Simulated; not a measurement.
Data:

BaCd2P2:
```
CELL_PARAMETERS angstrom
      4.44639     0.00000     0.00000
     -2.22320     3.85069     0.00000
      0.00000     0.00000     7.60010
ATOMIC_POSITIONS crystal
  Ba 0.00000 0.00000 0.00000
  Cd 0.66667 0.33333 0.36869
  Cd 0.33333 0.66667 0.63131
  P  0.66667 0.33333 0.73452
  P  0.33333 0.66667 0.26548
```

This is the PBE-relaxed structure.

Task: All from PBE (plane waves, PAW), unless another level is named. Give the band gap.

Result: 0.75 eV (smallest direct gap 0.76 eV).

Task: And the valence-band maximum?

Result: at Γ.

Task: Give the conduction-band minimum.

Result: at A.

Space group P-3m1. The workflow started from a Materials Project entry (that database holds measured and hypothetical structures alike); the Crystallography Open Database copy checked does not list it. Its standing as an ambient phase is unchecked. Symmetry was held in the PBE relaxation; its stability against distortions is not shown here. Scalar-relativistic: spin–orbit coupling is off unless named, which matters more the heavier the elements.

Potentials: the later of the program's two PAW sets.
